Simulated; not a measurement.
Data:

GdSi$_{2}$Ni$_{2}$:
```xyz
5
Lattice="-1.9837 1.9837 4.7641 1.9837 -1.9837 4.7641 1.9837 1.9837 -4.7641" Properties=species:S:1:pos:R:3 pbc="T T T"
Gd     0.0000     0.0000     0.0000
Si     0.0000     0.0000     5.9919
Si     0.0000     0.0000     3.5362
Ni     1.9837     0.0000     2.3820
Ni     0.0000     1.9837     2.3820
```
The run is spin-polarised, in the one order tried: ferromagnetic.

This is the r²SCAN-relaxed structure.

Task: All from plane-wave PAW r²SCAN, unless another level is named. Predict the Bader charges.

Result: Gd +1.60, Si -0.22, Ni -0.58 e.

Space group I4/mmm. The first step of the workflow began from a Materials Project structure, measured or hypothetical; the Crystallography Open Database copy checked does not list it. Whether it is the stable phase at ambient conditions was not checked. Symmetry was held in the r²SCAN relaxation; whether a distortion lowers the energy is not shown. Spin order of the final state: ferromagnetic, the only order run, not a proven ground state. The 4f shell is in the valence, and the state reached may lie above the lowest one. Other orbital occupations within this spin state were not tried. No Hubbard U is applied. Spin–orbit coupling is left out wherever it is not named.

Potentials: the later of the program's two PAW sets.
